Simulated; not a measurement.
Data:

GeMo3 (A15 (Cr3Si type), Pm-3n), a = b = c = 4.959 Å, α = β = γ = 90.00°.

This is the PBE-relaxed structure.

All from DFT-PBE with PAW potentials, unless another level is named. Predict the electronic character.

metallic (no gap).

Next, the formation energy from the elements (no fitted shifts)?

-0.15 eV/atom.

And the density of states at the Fermi level?

0.47 states/eV per atom (mean over ±0.08 eV).

The workflow started from a Materials Project entry (that database holds measured and hypothetical structures alike); the Crystallography Open Database copy checked does not list it. Whether it is the stable phase at ambient conditions was not checked. Symmetry was held in the PBE relaxation; its stability against distortions is not shown here. The run is not spin-polarised. The references are the lowest solids computed at this level, not always the standard phases. Spin–orbit coupling is left out wherever it is not named.

Potentials: the later of the program's two PAW sets.
